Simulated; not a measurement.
VO₂ (rutile, P4_2/mnm) under volume change, PBE (plane waves, PAW), shape and atoms relaxed at each volume.

```
V (Å³/atom)  E − E(relaxed) (meV/atom)  P (GPa)
-----------  -------------------------  -------
9.047                             68.7    26.91
9.346                                …        …
9.644                              6.7     7.45
9.942                              0.0    -0.01
10.240                             5.9    -6.16
10.539                               …        …
10.837                            46.4   -14.77
```

**Question.** Complete the blanks.

**Answer.** 
- 10.539, E − E(relaxed) (meV/atom): 22.2
- 10.539, P (GPa): -11.09
- 9.346, E − E(relaxed) (meV/atom): 28.6
- 9.346, P (GPa): 16.37

**Question.** What does a third-order Birch–Murnaghan fit give for V₀, B₀ and B′?

**Answer.** V₀ = 9.94 Å³/atom, B₀ = 221 GPa, B′ = 5.5.

This is a known high-temperature phase of the composition, computed here at zero pressure and temperature. The PBE relaxation kept the symmetry of its start; whether a distortion lowers the energy is not shown. The final state is ferromagnetic, chosen from 5 collinear starts compared on coarse meshes (ties went to the first, and starts can fall back to one state), not a proven ground state. No Hubbard U is applied.

Potentials: the earlier of the program's two PAW sets.
